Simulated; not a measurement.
In DFT-r²SCAN with PAW potentials, LiNbSe₂ in the hexagonal phase (P6_3/mmc; Li on 2a, Nb on 2b, Se on 4f) relaxes to a = 3.524 Å, c = 13.557 Å. Li has 6 nearest neighbours from 2.67 Å (octahedral); Nb has 6 nearest neighbours from 2.62 Å (trigonal prismatic); Se has 6 nearest neighbours from 2.62 Å (trigonal prismatic). Against the elements it lies at -1.24 eV/atom, with no fitted shifts.

The Kohn–Sham gap is 0.74 eV (indirect). The valence maximum lies at Γ and the conduction minimum on the K–Γ line, 46 % of the way from K (6 equivalent valleys). The screened hybrid HSE06 puts the gap at 1.01 eV. Gap from r²SCAN with spin–orbit coupling: 0.73 eV. The electron mass is 0.43, 0.57, 0.71 mₑ (principal values). The hole mass is 0.61, 0.61, 0.72 mₑ (principal values).

The bulk modulus is 70.2 GPa. Bader charges are Li +0.89, Nb +1.36, Se -1.12 e.

The workflow started from a Materials Project entry (that database holds measured and hypothetical structures alike); the Crystallography Open Database copy checked does not list it. Its standing as an ambient phase is unchecked. The cell was relaxed with r²SCAN under the symmetry of its start; its stability against distortions is not shown here. The run is not spin-polarised. The references are the lowest solids computed at this level, not always the standard phases. Spin–orbit coupling is left out wherever it is not named.

Potentials: the later of the program's two PAW sets.
